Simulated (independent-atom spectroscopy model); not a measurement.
Neutron scattering length density of CeB₂Ru

Material: CeB₂Ru, density 8.435 g/cm³ (from a DFT-relaxed cell). Computed from tabulated neutron scattering lengths and cross sections; absorption goes as the wavelength, and magnetic scattering is left out.

Wavelength 4.75 Å.

| Quantity | Value |
| --- | --- |
| Scattering length density | 4.34 × 10⁻⁶ Å⁻² |
| Absorption coefficient | 78.5 cm⁻¹ |
| Incoherent coefficient | 0.0734 cm⁻¹ |
| N × coherent cross section (no crystal structure) | 0.314 cm⁻¹ |
| 1/e length, absorption and incoherent | 0.127 mm |
| X-ray scattering length density at Cu Kα (rₑNΣf₁, Henke) | 60.1 × 10⁻⁶ Å⁻² |
